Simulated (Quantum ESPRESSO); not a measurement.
## Band energies of MoS$_{2}$ monolayer

```
MoS2
1.0
    3.15430     0.00000     0.00000
   -1.57715     2.73170     0.00000
    0.00000     0.00000    16.10000
S Mo
2 1
Cartesian
  1.57715   0.91057  -1.56758
  1.57715   0.91057   1.56758
  0.00000   0.00000   0.00000
```

PBE (Quantum ESPRESSO, PseudoDojo norm-conserving, 80 Ry, without SOC); path ΓMKΓ; energies in eV from the valence-band maximum.

```csv
k (1/Å),point,band 9,band 10,band 11,band 12,band 13,band 14,band 15,band 16
0.00,Γ,-2.57,-1.85,-1.45,-1.45,-0.08,2.84,2.84,3.07
0.23,,-2.43,-2.42,-1.69,-1.12,-0.15,2.66,2.68,2.91
0.46,,-3.22,-2.20,-1.99,-1.17,-0.50,2.20,2.56,2.73
0.69,,-3.90,-2.70,-1.55,-1.46,-0.96,2.25,2.31,3.26
1.03,,-4.08,-3.13,-1.91,-0.94,-0.71,2.33,2.77,3.88
1.15,M,-4.11,-3.16,-1.93,-0.91,-0.64,2.35,2.85,3.91
1.26,,-4.09,-3.17,-1.92,-1.20,-0.51,2.36,2.87,3.98
1.48,,-3.98,-3.17,-2.35,-1.93,-0.30,2.23,3.13,3.51
1.81,K,-4.12,-3.56,-2.92,-2.20,0.00,1.78,3.03,3.62
2.00,,-3.72,-3.38,-3.10,-1.98,-0.22,2.02,3.10,3.34
2.19,,-3.61,-3.33,-2.76,-1.56,-0.59,2.22,2.81,3.09
2.48,,-3.70,-3.22,-1.94,-1.05,-0.80,1.93,2.53,2.73
2.67,,-3.14,-2.56,-2.02,-0.93,-0.51,2.13,2.54,2.55
2.86,,-2.59,-2.34,-1.86,-1.02,-0.20,2.54,2.59,2.82
3.14,Γ,-2.57,-1.85,-1.45,-1.45,-0.08,2.84,2.84,3.07
```

The PBE gap is direct, 1.78 eV at K. The valence-band maximum lies 5.91 eV below the vacuum level.

Spin-orbit splittings are left out.

Geometry relaxed with PBE+D3(BJ).
